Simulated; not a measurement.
## From formation energies to a reaction energy: TmHgH4

These are results of DFT PBE, scalar-relativistic, plane waves, PAW, and for the lanthanide a 4f-in-core norm-conserving potential, in the program, not measurements. Settings: cutoff 690 eV, Γ-centred meshes spaced at most about 0.3 Å⁻¹, and about 0.25 Å⁻¹ or finer for metals (2π included), Gaussian smearing. No spin polarisation.

The zero of energy is the elements' standard structures at the same level (H₂ as a molecule); no fitted shifts are applied. The references include crystalline Hg.

These are static total energies at zero pressure. Spin–orbit coupling, which can matter for Hg, is left out. With hydrogen, zero-point motion can shift formation energies by some tens of meV/atom.

A trial structure of TmHgH4 (reached from: random cell; relaxed: space group P6/mmm (No. 191), a = 3.452 Å, c = 6.867 Å) has a formation energy of -0.095 eV/atom. At its composition the lowest mixture among the elements and 4 reference phases computed alike (others may be missing) consists of these:

```json
{"phase": "Hg (solid)", "source": "element", "ΔE_f (eV/atom)": "-0.019"}
{"phase": "H2 (gas)", "source": "element", "ΔE_f (eV/atom)": "0.000"}
{"phase": "TmH3 (P-3c1)", "source": "Materials Project", "ΔE_f (eV/atom)": "-0.602"}
```

The lowest database cell of Hg (-0.019) lies slightly below the reference, hence the non-zero entry.

Task: Write the balanced decomposition and find its energy per atom, per formula unit and per mole of formula units.

Result: Balancing Tm, Hg and H gives 2 TmHgH4 → 2 Hg + H2 + 2 TmH3. The left side holds 12 atoms, and the products take 2/12 (Hg), 2/12 (H2) and 8/12 (TmH3) of them. The mixture therefore lies at 2/12 × (-0.019) + 2/12 × (0.000) + 8/12 × (-0.602) = -0.405 eV/atom. The reaction energy is -0.405 − (-0.095) = -0.310 eV/atom. Times 6 atoms that is -1.860 eV per TmHgH4, and times 96.485 it is -179 kJ per mole of TmHgH4. Decomposition is downhill, so the trial structure is unstable against this mixture. Entropy of the gas would favour the products further at finite temperature.

The lanthanide is trivalent by construction, without f bands, f moments or other valences. The reference runs of the other elements, and any phases without the lanthanide, used 420 eV, which shifts energies against them by under 10 meV/atom. The lanthanide's reference is the lowest of its hcp, dhcp and fcc cells.
